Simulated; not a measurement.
According to plane-wave PAW r²SCAN, K$_{4}$Br$_{2}$O in the tetragonal phase (I4/mmm; K on 4e, K on 4c, Br on 4e, O on 2a) relaxes to a = 5.142 Å, c = 16.524 Å. O has 6 nearest neighbours from 2.55 Å (octahedral). Its formation energy from the elements is -1.64 eV/atom, with no fitted shifts.

It is gapped at this level: 1.41 eV (direct). The valence maximum lies at Γ and the conduction minimum at Γ. HSE06 on the same cell gives 2.19 eV. Gap from r²SCAN with spin–orbit coupling: 1.40 eV. Electrons at the band edge weigh 0.40, 0.40, 0.45 mₑ (principal values).

An equation-of-state fit gives a bulk modulus of 18.0 GPa. Bader charges are K +0.79 to +0.83, Br -0.86, O -1.52 e.

The workflow started from a Materials Project entry (that database holds measured and hypothetical structures alike); the Crystallography Open Database files this formula in space group No. 139, but the cells were not matched. Its standing as an ambient phase is unchecked. The r²SCAN relaxation kept the symmetry of its start; whether a distortion lowers the energy is not shown. The references are the lowest solids computed at this level, not always the standard phases (solids in place of the gases). Spin–orbit coupling is left out wherever it is not named.

Potentials: the later of the program's two PAW sets.
